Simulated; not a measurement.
ZnSnO₃:
```cif
data_O6Sn2Zn2
_chemical_formula_sum 'Zn2 Sn2 O6'
_space_group_name_H-M_alt 'P 1'
_space_group_IT_number 1
_cell_length_a 5.57698
_cell_length_b 5.57698
_cell_length_c 5.57698
_cell_angle_alpha 56.388
_cell_angle_beta 56.388
_cell_angle_gamma 56.388
loop_
_space_group_symop_operation_xyz
  'x, y, z'
loop_
_atom_site_label
_atom_site_type_symbol
_atom_site_fract_x
_atom_site_fract_y
_atom_site_fract_z
_atom_site_occupancy
Zn1 Zn 0.71642 0.71642 0.71642 1
Zn2 Zn 0.21642 0.21642 0.21642 1
Sn1 Sn 0.99855 0.99855 0.99855 1
Sn2 Sn 0.49855 0.49855 0.49855 1
O1 O 0.39302 0.78574 0.10767 1
O2 O 0.78574 0.10767 0.39302 1
O3 O 0.10767 0.39302 0.78574 1
O4 O 0.60767 0.28574 0.89302 1
O5 O 0.89302 0.60767 0.28574 1
O6 O 0.28574 0.89302 0.60767 1
```

Relaxed with r²SCAN.

Q: Decompose the optical modes at the zone centre into irreducible representations, and say which are infrared and Raman allowed.

A: Point group 3m: Γ_opt = 4A1 + 5A2 + 9E. Infrared: A1, E. Raman: A1, E.

Q: Assign frequencies (DFPT, DFT-r²SCAN with PAW potentials; without the LO–TO term).

A: A2 110, A1 131, E 153, E 195, E 223, A1 238, E 256, A2 271, E 297, A2 400, E 415, A1 470, E 484, E 526, A2 537, A1 591, E 649, A2 700 cm⁻¹.

Space group R3c. Symmetry was held in the r²SCAN relaxation. Scalar-relativistic: spin–orbit coupling is off unless named, which matters more the heavier the elements.

Potentials: the later of the program's two PAW sets.
